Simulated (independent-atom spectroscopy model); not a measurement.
## Data sheet for CeB₂Ru₂ from an independent-atom model

Density 8.207 g/cm³ (from a cell in the Crystallography Open Database); formula mass 364 g/mol; mass fractions Ce 38.5 %, B 5.9 %, Ru 55.5 %.

**Electron mean free paths.** Computed with TPP-2M (inelastic) and free-atom Dirac partial waves (elastic, transport); the effective attenuation length for overlayers is L = λ(1 − 0.738 ω) with albedo ω = λ/(λ + λ_tr). The TPP-2M gap parameter is set to 0, which shortens the paths if the solid is an insulator. Both formulas are extrapolated above 2 keV.

TPP-2M valence count per formula unit: 31; free-electron plasmon energy 24.1 eV.

```tsv
energy (eV)	inelastic λ (nm)	elastic (nm)	transport (nm)	albedo	attenuation length (nm)
200	0.601	0.312	1.12	0.350	0.446
415	0.918	0.467	1.82	0.335	0.691
500	1.04	0.515	2.11	0.330	0.786
1200	1.96	0.826	5.39	0.267	1.57
2000	2.91	1.10	10.2	0.222	2.43
3000	4.02	1.40	17.6	0.186	3.47
5100	6.20	1.93	37.4	0.142	5.55
10000	10.9	2.98	102	0.096	10.1
```

**Photon attenuation.** Computed as the mass-weighted sum of elemental attenuation coefficients from the Elam tables.

```tsv
hν (keV)	μ/ρ (cm²/g)	half-value layer (mm)	photo (%)	coherent (%)	incoherent (%)
5	448.7	0.00188	99.0	1.0	0.0
10	134.7	0.00627	98.1	1.9	0.0
11.6	90.56	0.00933	97.5	2.4	0.1
15	45.69	0.0185	96.2	3.6	0.2
46.8	12.23	0.0691	96.3	2.7	0.9
80	2.937	0.288	91.3	4.7	4.0
100	1.634	0.517	87.3	5.7	7.0
122.1	0.9838	0.858	82.0	6.7	11.3
200	0.3237	2.61	60.7	8.3	31.0
300	0.1644	5.14	38.3	7.6	54.1
```

**Photoelectron survey.** Simulated without chemical shifts from Dirac-Slater cross sections, dipole angular factors and TPP-2M paths; analyser transmission is flat. The TPP-2M gap parameter is set to 0, which shortens the paths if the solid is an insulator. At this photon energy non-dipole terms are ignored and TPP-2M is extrapolated. Listed are full shells bound by more than 14 eV, with kinetic energy above 150 eV and area above 1 % of the strongest (a doublet is listed only if both partners pass the cuts on binding and kinetic energy, and then whole if its stronger partner passes 1 %); Auger lines and the 2s levels of N, O and F are left out, and shallow levels are bands in real solids.

Conditions: photon energy 2984.3 eV, 54.7° between source and analyser.

| binding energy (eV) | assignment | relative intensity |
| --- | --- | --- |
| 17.0 | Ce 5p3/2 | 4.0 |
| 19.8 | Ce 5p1/2 | 2.1 |
| 37.8 | Ce 5s | 2.3 |
| 43.2 | Ru 4p3/2 | 15.1 |
| 46.3 | Ru 4p1/2 | 8.1 |
| 75.0 | Ru 4s | 9.3 |
| 109.0 | Ce 4d | 35.6 |
| 188.0 | B 1s | 3.7 |
| 206.5 | Ce 4p3/2 | 24.7 |
| 223.2 | Ce 4p1/2 | 12.9 |
| 280.0 | Ru 3d5/2 | 47.5 |
| 284.2 | Ru 3d3/2 | 33.2 |
| 291.0 | Ce 4s | 11.2 |
| 461.5 | Ru 3p3/2 | 89.0 |
| 483.3 | Ru 3p1/2 | 47.1 |
| 586.1 | Ru 3s | 42.9 |
| 883.8 | Ce 3d5/2 | 100.0 |
| 902.4 | Ce 3d3/2 | 70.3 |
| 1187.0 | Ce 3p3/2 | 82.5 |
| 1274.0 | Ce 3p1/2 | 40.6 |
| 1436.0 | Ce 3s | 28.1 |

**X-ray optical constants.** With n = 1 − δ + iβ, δ and β are computed by summing Henke factors over the formula unit; they are rough near edges. The attenuation length counts photoabsorption alone, and no critical angle is given where β exceeds 0.3 δ.

```
hν (eV)          δ          β  attenuation length (μm)  critical angle (°)
   73.2  8.821e-02  3.910e-02                   0.0345                   –
    196  1.344e-02  4.266e-03                    0.118                   –
  392.4  3.592e-03  3.494e-03                   0.0720                   –
   1740  4.237e-04  1.084e-04                    0.523                1.67
   4380  7.223e-05  1.156e-05                     1.95               0.689
 4510.8  6.820e-05  1.041e-05                     2.10               0.669
 6930.3  2.954e-05  4.102e-06                     3.47               0.440
 9251.7  1.698e-05  1.446e-06                     7.37               0.334
  14500  6.882e-06  2.723e-07                     25.0               0.213
17479.3  4.702e-06  1.347e-07                     41.9               0.176
```

The total electron density is 2.12 per Å³.
